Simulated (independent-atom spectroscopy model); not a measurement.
Simulated: angle-resolved photoelectron peak ratio of a uniform film on a substrate, with effective attenuation lengths from TPP-2M inelastic mean free paths (nominal band gaps) corrected for elastic scattering by the single-scattering albedo, Dirac-Hartree-Slater cross sections, magic-angle geometry in the dipole approximation. Angles are from the surface normal. Film GaN (5.75 g/cm³) on GaAs (5.32 g/cm³), photon energy 1486.7 eV, peaks N 1s (film) and As 3p3/2 (substrate).

Attenuation lengths: 1.73 nm for the film peak in the film, 2.08 nm for the substrate peak in the film and 2.33 nm in the substrate.

Q: The model is R = R∞·[1 − exp(−d/(L_f cos θ))]/exp(−d/(L_s cos θ)), with L_f and L_s the lengths of the film and substrate peaks in the film, and R∞ = 0.9255 the ratio of the two bulk signals. How thick is the film?

```
emission angle (°)  film/substrate ratio
                 0                  77.3
                10                  82.8
                20                   103
                30                   154
```

A: d = 9.2 nm. At normal emission 1 − exp(−d/L_f) = 0.995 and exp(−d/L_s) = 0.0119, which gives R ≈ 77.3.
